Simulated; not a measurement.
Quadrupolar parameters in CsGa₃Se₂O₆F₆

The cell is a measured structure from the Crystallography Open Database (COD) whose atoms were relaxed with PBE, the cell held.

```cif
data_CsGa3Se2O6F6
_symmetry_space_group_name_H-M 'P6_3mc'
_symmetry_Int_Tables_number 186
_cell_length_a 7.1876
_cell_length_b 7.1876
_cell_length_c 11.8681
_cell_angle_alpha 90.000
_cell_angle_beta 90.000
_cell_angle_gamma 120.000
loop_
_atom_site_label
_atom_site_type_symbol
_atom_site_symmetry_multiplicity
_atom_site_Wyckoff_symbol
_atom_site_fract_x
_atom_site_fract_y
_atom_site_fract_z
Cs Cs 2 b 0.6667 0.3333 0.0763
Ga Ga 6 c 0.6672 0.8336 0.2702
Se9 Se 2 a 0.0000 0.0000 0.4857
Se11 Se 2 b 0.3333 0.6667 0.0523
O13 O 6 c 0.7488 0.8744 0.4246
O19 O 6 c 0.5842 0.7921 0.1130
F25 F 6 c 0.8705 0.7411 0.2285
F31 F 6 c 0.4630 0.9260 0.3081
```

One atom of each set is listed.

The numbers come from a DFT calculation (PBE, plane waves and PAW, scalar-relativistic, 420 eV cutoff, Γ-centred 3×3×2 k-points, Fermi–Dirac smearing 0.02 eV).

C_Q = eQV_zz/h, which is 24.18 MHz for Q = 1 b and V_zz = 10²¹ V/m²; η = (V_xx − V_yy)/V_zz.

Cs-133: I = 7/2, Q = -3.430 mb; ⁷¹Ga: I = 3/2, Q = 107.0 mb; ¹⁷O: I = 5/2, Q = -25.58 mb. Nuclear quadrupole moments: year-2017 set (Pyykkö).

Question: Give the quadrupolar parameters of the distinct sites.

Answer: 

```
site  atoms                                                      first shell  V_zz (10²¹ V/m²)     η  C_Q (MHz)
  Cs      2                           9 F at 3.12–3.74 Å, 9 O at 3.15–3.66 Å              1.07  0.00     -0.088
  Ga      6                           2 O at 1.90–1.94 Å, 4 F at 1.94–1.95 Å             -6.96  0.11      -18.0
 Se9      2                                                    3 O at 1.72 Å             -37.6  0.00          –
Se11      2                                                    3 O at 1.72 Å             -37.0  0.00          –
 O13      6  1 Se at 1.72 Å, 1 Ga at 1.90 Å, angle 130°; also 1 Cs at 3.15 Å             14.17  0.45      -8.76
 O19      6                       1 Se at 1.72 Å, 1 Ga at 1.94 Å, angle 130°             14.03  0.34      -8.68
 F25      6  2 Ga at 1.95 Å, angle 134°; also 1 Cs at 3.12 Å, 1 Se at 3.30 Å             11.65  0.47          –
 F31      6                                       2 Ga at 1.94 Å, angle 136°             11.86  0.35          –
```

An axis of threefold or higher order runs through Cs, Se9 and Se11, so V_zz lies along it and η is zero. At O13 and O19 V_zz points along the shorter of its two bonds, to Se (within 9°) in each case. At F25 and F31 V_zz runs parallel to the line that joins its two neighbours (within 1°) in each case.

Se, F have no stable isotope with a ground-state quadrupole moment in the table, so no C_Q is given.

Without spin–orbit coupling (the program notes it for Cs) the gradients can shift by some per cent, and by up to a factor of two, as the program warns.

The run behind this (36 atoms in its input) needed 41 s of wall time on 4 threads of Intel Xeon 6975P-C (Granite Rapids). Launch command: `dft run input.yaml --threads 4 --pin off --max-ram 8192MiB --backend cpu --events-out ev --progress --plain --runs-dir out`. The host was shared, so the time is rough. The program was a development build.
